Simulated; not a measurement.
Task: Of these structures of GaAs, which has the lowest energy by PBEsol (plane waves to 420 eV, PAW, scalar-relativistic)?
(A) P6₃/mmc, hP4, NiAs type
(B) P6₃mc, hP4, wurtzite type
(C) F-43m, cF8, zinc blende type
(D) Pm-3m, cP2, CsCl type

Result: C, F-43m, cF8, zinc blende type. It is the lowest of the structures calculated here; the others lie 0.30 eV/atom (P6₃/mmc, hP4, NiAs type); 0.49 eV/atom (Pm-3m, cP2, CsCl type); 11 meV/atom (P6₃mc, hP4, wurtzite type) higher.

Task: Give its cell and sites.

Result: Space group F-43m (No. 216); a = b = c = 5.659 Å, α = β = γ = 90.00°

```json
[
 {"atom": "As", "site": "4c", "symmetry": "-43m", "x": "0.2500", "y": "0.2500", "z": "0.2500"},
 {"atom": "Ga", "site": "4a", "symmetry": "-43m", "x": "0.0000", "y": "0.0000", "z": "0.0000"}
]
```

 Band gap: 0.42 eV, direct at Γ (no spin-orbit coupling). Density 5.30 g/cm³.

 1 generated cell of layers, chains or molecules, poorly bound without dispersion, is left out. Each run could gain symmetry but not lose that of its start, so entries can be saddle points. From databases, or of a type measured for this composition: F-43m, cF8, zinc blende type; P6₃mc, hP4, wurtzite type; the others are generated cells (placed on structure types, drawn at random, substituted or restacked) that were not matched to a known phase here. Energies are at zero temperature and pressure, without zero-point motion. No spin polarisation in the result.
